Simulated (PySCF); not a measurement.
# C4H7FO (SMILES OC[C@H]1C[C@@H]1F): values from several kinds of calculation

```
quantity                    value                   level  conditions
----------------------  ---------  ----------------------  ----------
highest occupied level   -7.64 eV  B3LYP/def2-TZVP, PySCF         [1]
highest occupied level  -11.50 eV     HF/def2-TZVP, PySCF         [2]
highest occupied level   -6.30 eV    PBE/def2-TZVP, PySCF         [2]
highest occupied level   -6.27 eV    PBE/def2-TZVP, PySCF         [1]
orbital gap               8.18 eV  B3LYP/def2-TZVP, PySCF         [1]
orbital gap              15.04 eV     HF/def2-TZVP, PySCF         [2]
orbital gap               6.30 eV    PBE/def2-TZVP, PySCF         [2]
orbital gap               6.33 eV    PBE/def2-TZVP, PySCF         [1]
```

[1] gas phase, geometry PBE0-D3(BJ)/def2-SVP. [2] gas phase, geometry PBE-D3(BJ)/def2-SVP.

Each value carries the errors of the level beside it; levels differ from row to row.
